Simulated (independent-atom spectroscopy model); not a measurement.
Electron backscattering and penetration of YBi₃O₆

Material: YBi₃O₆, density 7.839 g/cm³ (from a DFT-relaxed cell). Monte Carlo simulation with 6000 electron tracks, free-atom Dirac elastic cross sections and the Joy-Luo stopping power; no straggling, secondaries or channelling.

Input settings:

```yaml
task: "sem"
elements: ["Y", "Bi", "O"]
counts: [1, 3, 6]
density: 7.839   # g/cm^3
beam_energy: [3, 7, 25]   # keV
tilt: 0   # deg
```

Beam tilt 0° from the normal.

```
beam (keV)  backscatter coefficient  mean exit energy / beam energy  depth holding 99 % of tracks (nm)  median deposition depth (nm)  radius holding 90 % of exits (nm)
         3                     0.39                            0.73                                 79                            22                                 35
         7                     0.41                            0.74                                250                            73                                120
        25                     0.44                            0.75                               1800                           510                                910
```

Run: 0.94 s of CPU time on 1 thread of Intel(R) Xeon(R) Processor @ 2.60GHz (shared host), peak memory 0.87 GiB.
